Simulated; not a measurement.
Unnamed-code input:

Unnamed-code input:
```yaml
crystal:
  lattice:
    - [5.340643532, 0.0, 0.0]
    - [-2.670321766, 4.6251329712, 0.0]
    - [0.0, 0.0, 8.8267135232]
  atoms:
    - { symbol: Cs, position: [0.3333333333, 0.6666666667, 0.25] }
    - { symbol: Cs, position: [0.6666666667, 0.3333333333, 0.75] }
kpoints:
  mp_grid: { grid: [9, 9, 5] }
  band_path:
    path:
      - [[0.0, 0.0, 0.0], [0.5, 0.0, 0.0], [0.3333333333, 0.3333333333, 0.0], [0.0, 0.0, 0.0], [0.0, 0.0, 0.5], [0.5, 0.0, 0.5], [0.3333333333, 0.3333333333, 0.5], [0.0, 0.0, 0.5]]  # Γ-M-K-Γ-A-L-H-A
      - [[0.5, 0.0, 0.5], [0.5, 0.0, 0.0]]  # L-M
      - [[0.3333333333, 0.3333333333, 0.5], [0.3333333333, 0.3333333333, 0.0]]  # H-K
    npoints: 12
basis: { xc_grid: 2 }
hamiltonian:
  xc: pbesol
  pseudopotentials: { kind: paw }
scf:
  n_extra_bands: 8
  convergence: { dr2_threshold: 0.0000000001 }
  occupations: { method: gaussian, width: 0.1 }
checkpoint: { write: metal.run }
output:
  forces: true
  stress: true
  eigenvalues: true
  cutoff_correction: 700 eV
  dos:
    e_range: [-15.0, 12.0]
    de: 0.05
    nscf_kmesh: { grid: [14, 14, 7] }
    projected: { site_lists: { cell: [Cs] } }
```

Output (shortened):

```
Pseudopotentials: kind: paw
Pseudopotential: Cs, paw, valence charge 9
Functional definition: PBEsol
Crystal: 2 atoms, lattice volume = 218.030 Å³
Basis set: ecut = 420 eV, 4271 PW (Γ), exchange–correlation on 72×72×120 points (8 copies of the dense FFT grid, shifted against one another)
Bands: 17, of which v1, the nominal top of the filled ones, is band 9 counted from 1 (8 counted from 0)
Symmetry: 24 space group operations
Space group: P63/mmc (ITA 194), of the structure as read, at distance tolerance 6.0e-5 Å
k-points: 36 of 405
PAW frozen core: Cs, regenerated for the run's functional, and the local potential with it
Initial wavefunctions: pseudopotential atomic-orbital guess
Eigensolver: davidson
Functional: x = pbesol(κ = 0.804, μ = 0.12345679012345678), c = pbesol(β = 0.046)
SCF iter   1: F=—  HF=-11171.599056 eV  |F-HF|=—  |Δ(HF+E_count)|=         —  Δρ=5.16e-4  dr2=7.23e-4  ethr=1.77e-3  ⟨swp⟩=8.0  Hψ=4144  notcnv=0  defer=1
all-band conjugate gradients solve this SCF's bands
preconditioner: auto → Kerker (q_TF=auto, 1.800 Å⁻¹)
SCF iter   2: F=—  HF=-11171.599655 eV  |F-HF|=—  |Δ(HF+E_count)|=   5.99e-4  Δρ=3.40e-4  dr2=3.77e-4  ethr=4.02e-6  ⟨swp⟩=2.3  Hψ=1229  notcnv=0  defer=1
SCF iter   3: F=—  HF=-11171.599824 eV  |F-HF|=—  |Δ(HF+E_count)|=   1.69e-4  Δρ=1.26e-4  dr2=8.12e-5  ethr=2.10e-6  ⟨swp⟩=2.1  Hψ=862  notcnv=0  defer=1
SCF iter   4: F=—  HF=-11171.599831 eV  |F-HF|=—  |Δ(HF+E_count)|=   7.23e-6  Δρ=4.43e-5  dr2=1.74e-5  ethr=4.51e-7  ⟨swp⟩=2.0  Hψ=820  notcnv=0  defer=1
SCF iter   5: F=—  HF=-11171.599833 eV  |F-HF|=—  |Δ(HF+E_count)|=   1.77e-6  Δρ=1.09e-5  dr2=2.85e-7  ethr=9.66e-8  ⟨swp⟩=1.0  Hψ=536  notcnv=0  defer=1
SCF iter   6: F=—  HF=-11171.599855 eV  |F-HF|=—  |Δ(HF+E_count)|=   2.21e-5  Δρ=3.23e-6  dr2=2.33e-8  ethr=1.58e-9  ⟨swp⟩=2.0  Hψ=862  notcnv=0  defer=1
SCF iter   7: F=—  HF=-11171.599855 eV  |F-HF|=—  |Δ(HF+E_count)|=   1.17e-8  Δρ=5.54e-7  dr2=1.84e-9  ethr=1.30e-10  ⟨swp⟩=2.0  Hψ=858  notcnv=0  defer=1
SCF iter   8: F=—  HF=-11171.599855 eV  |F-HF|=—  |Δ(HF+E_count)|=  7.66e-10  Δρ=2.33e-7  dr2=3.45e-10  ethr=1.02e-11  ⟨swp⟩=1.8  Hψ=572  notcnv=0  defer=1
SCF iter   9: F=-11171.599855 eV  HF=-11171.599855 eV  |F-HF|=1.82e-12  |Δ(HF+E_count)|=  1.42e-10  Δρ=6.81e-8  dr2=2.30e-11  ethr=1.00e-12  ⟨swp⟩=10.0  Hψ=2764  notcnv=0
SCF 1 converged in 9 iterations: F = -11171.599855 eV  dr2 = 2.30e-11
NSCF: frozen V_eff on 111 k-points
NSCF: frozen V_eff on 96 k-points
SCF converged after 9 iterations
Free energy (F): -11171.599855 eV
Harris-Foulkes:  -11171.599855 eV  (|F-HF|=1.82e-12)
Internal energy: -11171.590590 eV  (E = F + TS)
E sigma→0 (E₀):  -11171.595222 eV
Entropy (-TS):   -0.009265 eV (-4.633 meV/atom)
Estimated correction to a cutoff of 700 eV: -0.000246 eV
Fermi energy:    2.386183 eV
--- Per-component energies (eV) ---
  E_band       = -180.740531
  E_kinetic    = 281.910962
  E_local      = -769.925443  (includes V_loc(G=0)·N_el)
  E_nonlocal   = 62.602219
  E_hartree    = 268.463720
  E_xc         = -342.600393
  E_vxc        = -248.545780  (∫ρ·V_xc dr)
  E_paw        = -9967.165560  (= ΣΔE_a)
  E_vpaw       = -43.709938  (= ΣTr[D̂ρ^β])
  E_aug_tail   = -0.000003  (compensation charges beyond the density's cutoff)
  E_ewald      = -705.164413
  E_core_change = 0.288320  (= ΣΔE_core)
  E_smearing   = -0.009265  (= −TS)
  E_closure    =  0.000000  (closes the sum)
  Σ components = -11171.599855   (vs F -11171.599855, Δ=0.00e0)
  [band-id]    e_kinetic+e_local+e_nonlocal+2·e_hartree+e_vxc+e_vpaw+e_augmentation_tail = -180.740541   (vs E_band -180.740531, Δ=-1.07e-5)
--- Forces (eV/Å), atoms counted from 1 ---
  atom   1  Cs     0.00000000     0.00000000     0.00000000
  atom   2  Cs     0.00000000     0.00000000     0.00000000
  max |Σ_I F_I| component: 8.67e-19 eV/Å
--- Stress (GPa, compression-positive) ---
       -0.002877       0.000000       0.000000
        0.000000      -0.002877       0.000000
        0.000000       0.000000      -0.003321
  P = ⅓ Tr σ = -0.0030 GPa (-0.030 kbar)
  The stress holds the Pulay correction. Without it, at fixed plane waves, as pw.x and ABINIT print it: P = -0.0032 GPa
  The stress includes an estimate of the error left by incomplete SCF convergence (largest component 0.0000 GPa).
--- Band table (eV; the first three rows and the last of 36) ---
  k-point 0: bands = ["-21.4375", "-21.4300", "-8.3073", "-8.1655", "-8.1655", "-8.1475", "-8.1447", "-8.1447", "0.6370", "2.3007", "3.1609", "4.7813", "4.8135", "4.8135", "5.1336", "5.1336", "5.5549"]
  k-point 1: bands = ["-21.4368", "-21.4308", "-8.2926", "-8.1635", "-8.1635", "-8.1633", "-8.1467", "-8.1467", "0.7456", "2.0148", "3.3827", "4.6128", "4.7883", "4.7883", "5.0431", "5.0431", "5.7184"]
  k-point 2: bands = ["-21.4349", "-21.4326", "-8.2536", "-8.2042", "-8.1583", "-8.1583", "-8.1519", "-8.1519", "1.0545", "1.5120", "3.7790", "4.2185", "4.7923", "4.7923", "4.8870", "4.8870", "6.0929"]
  k-point 35: bands = ["-21.4275", "-21.4275", "-8.2735", "-8.2735", "-8.2528", "-8.2384", "-8.1794", "-8.1794", "3.1382", "3.2081", "3.2081", "3.2197", "3.5743", "3.5743", "4.9306", "5.3837", "6.0112"]
  band table: 17 of 17 bands, residual norms ≤ 1.0e-3 eV
```

Cost: about 40 core-seconds (a rough figure) on shared cores.

Space group P6_3/mmc (hcp (Mg type)). The first step of the workflow began from a Materials Project structure, measured or hypothetical; the Crystallography Open Database copy checked does not list it. It is not the phase usual at ambient conditions (space group No. 229). Symmetry was held in the PBEsol relaxation; its stability against distortions is not shown here. Axis ratios of metals converge slowly with the k-mesh, so a and c are less sure than the volume. Scalar-relativistic: spin–orbit coupling is off unless named, which matters more the heavier the elements.

Potentials: the later of the program's two PAW sets.

The unnamed code is a plane-wave DFT program.
